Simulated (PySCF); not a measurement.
**Data sheet of C6H10 (SMILES CC1=C[C@@H](C)C1)**

| quantity | value | level | conditions |
|---|---|---|---|
| dipole moment | 0.36 D | B3LYP/def2-TZVP, PySCF | [1] |
| dipole moment | 0.37 D | PBE/def2-TZVP, PySCF | [1] |
| highest occupied level | -6.54 eV | B3LYP/def2-TZVP, PySCF | [1] |
| highest occupied level | -5.66 eV | PBE/def2-TZVP, PySCF | [1] |
| mean static polarisability | 71.8 bohr³ | B3LYP/def2-TZVP, PySCF | [1] |
| mean static polarisability | 73.5 bohr³ | PBE/def2-TZVP, PySCF | [1] |
| orbital gap | 6.88 eV | B3LYP/def2-TZVP, PySCF | [1] |
| orbital gap | 5.24 eV | PBE/def2-TZVP, PySCF | [1] |

[1] gas phase, geometry PBE0-D3(BJ)/def2-SVP.

Read each number with its level of theory.
